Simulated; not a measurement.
**TbPb3 under compression: one row to predict**

The cell was reached from a generator's guess, though it ends in a space group that the part of the Crystallography Open Database at hand lists for this formula.

The calculation used DFT PBE, scalar-relativistic, plane waves, PAW, and for the lanthanide a 4f-in-core norm-conserving potential. The final run on the 4-atom cell used 690 eV, a Γ-centred 8×8×8 mesh, 0.10 eV smearing and no spin polarisation.

```cif
data_structure
_symmetry_space_group_name_H-M 'Pm-3m'
_symmetry_Int_Tables_number 221
_cell_length_a 4.8950
_cell_length_b 4.8950
_cell_length_c 4.8950
_cell_angle_alpha 90.000
_cell_angle_beta 90.000
_cell_angle_gamma 90.000
_cell_volume 117.29
loop_
_atom_site_label
_atom_site_type_symbol
_atom_site_symmetry_multiplicity
_atom_site_Wyckoff_symbol
_atom_site_fract_x
_atom_site_fract_y
_atom_site_fract_z
_atom_site_occupancy
Tb1 Tb 1 b 0.50000 0.50000 0.50000 1
Pb1 Pb 3 d 0.00000 0.00000 0.50000 1
```

The cell was set to several volumes, with shape and atoms relaxed at each where symmetry leaves them free. Pressure is positive in compression, and energies count from the lowest row. No row has a gap on its mesh.

```csv
row,V (Å³/atom),P (GPa),ΔE (meV/atom)
1,25.803,8.50,82.8
2,26.683,?,?
3,27.563,3.54,18.3
4,28.442,1.62,4.3
5,29.322,0.00,0.0
6,30.202,-1.37,3.9
7,31.081,-2.53,14.7
8,32.254,-3.80,38.2
```

Task: Find B = −V·ΔP/ΔV from rows 4 and 6 and from rows 1 and 3, and from the two its slope B′ and its value B0 at zero pressure.

Result: Rows 4 and 6 give −(28.442 + 30.202)/2 × (-1.37 − (1.62))/(30.202 − 28.442) = 49.8 GPa at a mean pressure of 0.12 GPa. Rows 1 and 3 give −(25.803 + 27.563)/2 × (3.54 − (8.50))/(27.563 − 25.803) = 75.2 GPa at a mean pressure of 6.02 GPa. So B′ = (75.2 − 49.8)/(6.02 − (0.12)) = 4.31 and B0 = 49.8 − 4.31 × (0.12) = 49.3 GPa. A third-order Birch–Murnaghan fit to all the energies gives B0 = 49.7 GPa and B′ = 4.5.

Task: Estimate the pressure and energy of row 2.

Result: From row 5, V0 = 29.322 × (1 + (0.00)/49.3) = 29.322 Å³/atom. Murnaghan's form P = (B0/B′)·[(V0/V)^B′ − 1] gives (49.3/4.31) × [(29.322/26.683)^4.31 − 1] = 5.74 GPa; the computed pressure is 5.81 GPa, so the estimate is off by -0.07 GPa. The work of compression from row 3, with the mean of the two pressures, gives ΔE = 18.3 + (5.74 + 3.54)/2 × (27.563 − 26.683)/160.2 × 1000 = 43.8 meV/atom (1 eV/Å³ = 160.2 GPa); the computed value is 43.8 meV/atom.

Spin–orbit coupling, which can matter for Pb, is left out. All volumes keep the k mesh of the relaxed cell. Symmetry constrained the relaxation, so the result can be a saddle point.

The lanthanide is trivalent by construction, without f bands, f moments or other valences.

Wall-clock times with 4 atoms in the input, where recorded: PBE fixed-volume relaxation (7 runs), 67 to 83 s each; PBE cell relaxation (2 runs), 2.4 to 4.7 min each. They ran on one thread of Intel Xeon Platinum 8259CL (Skylake/Cascade Lake). Launch command: `dft run input.yaml --threads 1 --pin off --max-ram 2816MiB --backend cpu --events-out ev --progress --plain --runs-dir out`. The times give a sense of scale, and aren't a controlled comparison. The hosts were shared, so the times are rough. The program was a development build.
